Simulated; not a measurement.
MgI$_{2}$:
```
MgI2
1.0
    4.07644     0.00000     0.00000
   -2.03822     3.53030     0.00000
    0.00000     0.00000     6.68897
Mg I
1 2
Direct
  0.00000   0.00000   0.00000
  0.33333   0.66667   0.24770
  0.66667   0.33333   0.75230
```

Relaxed with LDA.

Question: Decompose the optical modes at the zone centre into irreducible representations, and say which are infrared and Raman allowed.

Answer: Point group -3m: Γ_opt = A1g + A2u + Eg + Eu. Infrared: A2u, Eu. Raman: A1g, Eg.

Question: Assign frequencies (DFPT, LDA in a plane-wave PAW code; without the LO–TO term).

Answer: Eg 68, A1g 111, Eu 184, A2u 269 cm⁻¹.

Space group P-3m1 (CdI2 type). The LDA relaxation kept the symmetry of its start; phonons on a q-mesh show no instability. A crystal of weakly bound layers computed without a dispersion correction: the cell and the soft elastic constants depend strongly on that. Spin–orbit coupling is left out wherever it is not named.

Potentials: the later of the program's two PAW sets.
